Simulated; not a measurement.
Si$_{3}$N$_{4}$:
```cif
data_N8Si6
_chemical_formula_sum 'Si6 N8'
_space_group_name_H-M_alt 'P63/m'
_space_group_IT_number 176
_space_group_name_Hall '-P 6c'
_cell_length_a 7.66320
_cell_length_b 7.66320
_cell_length_c 2.92626
_cell_angle_alpha 90.000
_cell_angle_beta 90.000
_cell_angle_gamma 120.000
loop_
_atom_site_label
_atom_site_type_symbol
_atom_site_symmetry_multiplicity
_atom_site_Wyckoff_symbol
_atom_site_fract_x
_atom_site_fract_y
_atom_site_fract_z
_atom_site_occupancy
Si1 Si 6 h 0.40610 0.23110 0.25000 1
N1 N 2 d 0.66667 0.33333 0.25000 1
N2 N 6 h 0.03083 0.33000 0.25000 1
```

Relaxed at zero pressure with plane-wave PAW PBE.

**Question.** The volume is lowered by 6 % and shape and atoms relax at that volume. What pressure results, and how do the axes share the change?

**Answer.** 16.3 GPa; a -2.1 %, b -2.1 %, c -1.9 %; the energy rises by 31 meV/atom.

**Question.** The gap sampled on the k-mesh is 4.28 eV before. And after?

**Answer.** 4.48 eV.

**Question.** Give the new structure.

**Answer.** 
Space group P6₃/m (No. 176); a = 7.501 Å, b = 7.501 Å, c = 2.871 Å, α = 90.00°, β = 90.00°, γ = 120.00°

```json
[
 {"atom": "Si", "site": "6h", "symmetry": "m..", "x": "0.4063", "y": "0.2351", "z": "0.2500"},
 {"atom": "N", "site": "2d", "symmetry": "-6..", "x": "0.6667", "y": "0.3333", "z": "0.2500"},
 {"atom": "N", "site": "6h", "symmetry": "m..", "x": "0.0272", "y": "0.3291", "z": "0.2500"}
]
```

The phase is kept; no other phase was compared at this pressure.

Space group P6_3/m. The PBE relaxation kept the symmetry of its start.

Potentials: the earlier of the program's two PAW sets.
